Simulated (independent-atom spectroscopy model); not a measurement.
# Simulated characterisation of TbSbO₄

Density 7.591 g/cm³ (from a DFT-relaxed cell); formula mass 345 g/mol; mass fractions Tb 46.1 %, Sb 35.3 %, O 18.6 %.

**Electron-excited X-ray lines.** Calculated thin-foil intensities (RBEB ionisation, xraylib yields and rates) for an ideal detector. Only a fixed set of main lines is modelled (Kα, Kβ; from Sc Lℓ, Lη, Lα, Lβ1-4,6,15, Lγ1-3; from Gd Mα and Mβ, which are rough), and Siegbahn partners within 80 eV are merged at their weighted mean. Lines under 0.5 % are left out.

Conditions: 300 keV beam, spectrum up to 20 keV.

```
energy (keV)  assignment  relative intensity
       0.525     O Kα1,2               100.0
       1.239    Tb Mα1,2                30.0
       1.272       Tb Mβ                11.7
       3.188       Sb Lℓ                 2.0
       3.437       Sb Lη                0.67
       3.604    Sb Lα1,2                53.7
       3.844      Sb Lβ1                23.5
       3.915    Sb Lβ3,4                 9.0
       4.101   Sb Lβ2,15                 6.8
       4.349      Sb Lγ1                 3.0
       4.600    Sb Lγ2,3                 1.8
       5.546       Tb Lℓ                 2.1
       6.269    Tb Lα1,2                49.4
       6.284       Tb Lη                0.59
       6.940      Tb Lβ4                 4.3
       6.977      Tb Lβ1                22.0
       7.097      Tb Lβ3                 6.0
       7.367   Tb Lβ2,15                 8.3
       8.105      Tb Lγ1                 3.8
       8.413    Tb Lγ2,3                 2.5
```

**Photoelectron survey.** Simulated without chemical shifts from Dirac-Slater cross sections, dipole angular factors and TPP-2M paths; analyser transmission is flat. The TPP-2M gap parameter is set to 0, which shortens the paths if the solid is an insulator. Listed are full shells bound by more than 14 eV, with kinetic energy above 150 eV and area above 1 % of the strongest (a doublet is listed only if both partners pass the cuts on binding and kinetic energy, and then whole if its stronger partner passes 1 %); Auger lines and the 2s levels of N, O and F are left out, and shallow levels are bands in real solids.

Conditions: photon energy 1486.7 eV, 60° between source and analyser.

Peaks as binding energy (eV) (assignment, relative intensity): 22.6 (Tb 5p3/2, 4.0), 28.7 (Tb 5p1/2, 1.9), 32.1 (Sb 4d5/2, 13.1), 33.3 (Sb 4d3/2, 9.2), 45.6 (Tb 5s, 2.1), 95.6 (Sb 4p, 20.2), 150.5 (Tb 4d, 72.6), 153.2 (Sb 4s, 5.9), 284.1 (Tb 4p3/2, 25.3), 322.4 (Tb 4p1/2, 11.4), 396.0 (Tb 4s, 9.3), 528.2 (Sb 3d5/2, 83.1), 532.0 (O 1s, 62.9), 537.5 (Sb 3d3/2, 57.1), 766.4 (Sb 3p3/2, 42.4), 812.7 (Sb 3p1/2, 19.6), 940.0 (Sb 3s, 12.4), 1241.1 (Tb 3d5/2, 100.0), 1276.9 (Tb 3d3/2, 63.3).
